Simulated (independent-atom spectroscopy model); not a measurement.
# Electron backscattering and penetration of KMoPClO₅

Material: KMoPClO₅, density 2.929 g/cm³ (from a DFT-relaxed cell). Monte Carlo simulation with 6000 electron tracks, free-atom Dirac elastic cross sections and the Joy-Luo stopping power; no straggling, secondaries or channelling.

Input settings:

```yaml
task: "sem"
elements: ["K", "Mo", "P", "Cl", "O"]
counts: [1, 1, 1, 1, 5]
density: 2.929   # g/cm^3
beam_energy: [2, 10, 50]   # keV
tilt: 30   # deg
```

Beam tilt 30° from the normal.

```tsv
beam (keV)	backscatter coefficient	mean exit energy / beam energy	depth holding 99 % of tracks (nm)	median deposition depth (nm)	radius holding 90 % of exits (nm)
2	0.27	0.67	71	22	40
10	0.27	0.67	900	290	570
50	0.28	0.68	14000	4500	9000
```

Run: 1.8 s of CPU time on 1 thread of Intel(R) Xeon(R) Processor @ 2.60GHz (shared host), peak memory 0.87 GiB.
